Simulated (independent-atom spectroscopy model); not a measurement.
Model calculation of the refractive index n = 1 − δ + i β from Henke atomic scattering factors, independent atoms; the tables cover 30 eV to 30 keV.

The intended calculation: Y₂FeSi₂, density 4.952 g/cm³, photon energy 6403.8 eV.

Q: The run returned δ = 2.258e-02 and β = 1.340e-03. What was wrong with the input?

A: The density was typed in kg/m³, 1000 times too large, and δ and β scale with it. The sound input gives δ = 2.258e-05 and β = 1.340e-06. The typed input was:

```yaml
formula: Y2FeSi2
density: 4952   # g/cm3
photon_energy: 6403.8   # eV
```
